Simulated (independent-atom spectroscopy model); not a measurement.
# Ion backscattering of Mg₂CrIn₃S₈

Material: Mg₂CrIn₃S₈, density 3.78 g/cm³ (from a DFT-relaxed cell). Simulated ion backscattering from a thin film (Rutherford cross sections with L'Ecuyer screening, mean atomic weights, no energy loss or resonances); ideal resolution, and atoms about as light as the ion give no peak.

Conditions: 1.5 MeV ⁴He ions, scattering angle 160°.

```
energy (keV)  assignment  relative intensity  kinematic factor  cross section (b/sr)
         787          Mg                 3.8            0.5247                 0.334
         922           S                27.9            0.6145                 0.607
        1112          Cr                 8.0            0.7414                  1.39
        1310          In               100.0            0.8735                  5.80
```

Question: How do the shares of the listed intensity compare with the atomic fractions?

Answer: In: 71.6 % of the intensity, 21.4 % of the atoms; S: 20.0 % of the intensity, 57.1 % of the atoms; Cr: 5.7 % of the intensity, 7.1 % of the atoms; Mg: 2.8 % of the intensity, 14.3 % of the atoms. The Rutherford cross section grows roughly as Z².
